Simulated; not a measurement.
NbN (NiAs type, space group No. 194) at seven volumes, PBE (plane waves, PAW), shape and atoms relaxed at each. One row is withheld.

```csv
V (Å³/atom),P (GPa)
9.765,36.47
10.087,22.31
10.409,10.26
10.731,0.00
11.053,?
11.375,-16.18
11.697,-22.50
```

**Question.** Fit the shown pressures and predict the withheld one.

**Answer.** P = (3/2)B₀(x^(7/2) − x^(5/2))[1 + (3/4)(B′ − 4)(x − 1)] with x = (V₀/V)^(2/3). Least squares on the six rows gives V₀ = 10.731 Å³/atom, B₀ = 315 GPa, B′ = 4.34. At V = 11.053, x = 0.9805 and P = -8.73 GPa. The run itself gave -8.74 GPa.

Space group P6_3/mmc (NiAs type). The workflow started from a Materials Project entry (that database holds measured and hypothetical structures alike); the Crystallography Open Database files this formula in space group No. 194, but the cells were not matched. It is not the phase usual at ambient conditions (space group No. 225). The cell was relaxed with PBE under the symmetry of its start; of distortions, only those at the zone centre were tested. No spin polarisation was allowed.

Potentials: the later of the program's two PAW sets.
